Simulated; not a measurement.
ScF3 (ReO3 type, space group No. 221) at seven volumes, LDA (plane waves, PAW), scaled uniformly. One row is withheld.

```tsv
V (Å³/atom)	P (GPa)
14.264	?
14.734	7.54
15.204	3.46
15.674	-0.01
16.144	-2.96
16.615	-5.47
17.085	-7.60
```

### Question
Fit the shown pressures and predict the withheld one.

### Answer
P = (3/2)B₀(x^(7/2) − x^(5/2))[1 + (3/4)(B′ − 4)(x − 1)] with x = (V₀/V)^(2/3). Least squares on the six rows gives V₀ = 15.672 Å³/atom, B₀ = 107 GPa, B′ = 4.42. At V = 14.264, x = 1.0648 and P = 12.41 GPa. The run itself gave 12.34 GPa.

Space group Pm-3m (ReO3 type). The first step of the workflow began from a Materials Project structure, measured or hypothetical; the Crystallography Open Database files this formula in space group No. 221, but the cells were not matched. Whether it is the stable phase at ambient conditions was not checked. The cell was relaxed with LDA under the symmetry of its start; phonons on a q-mesh show weakly imaginary modes. The run is not spin-polarised.

Potentials: the earlier of the program's two PAW sets. The files were generated under PBE; for other functionals the program regenerates the frozen cores, and for LDA and PBEsol the local potential too.
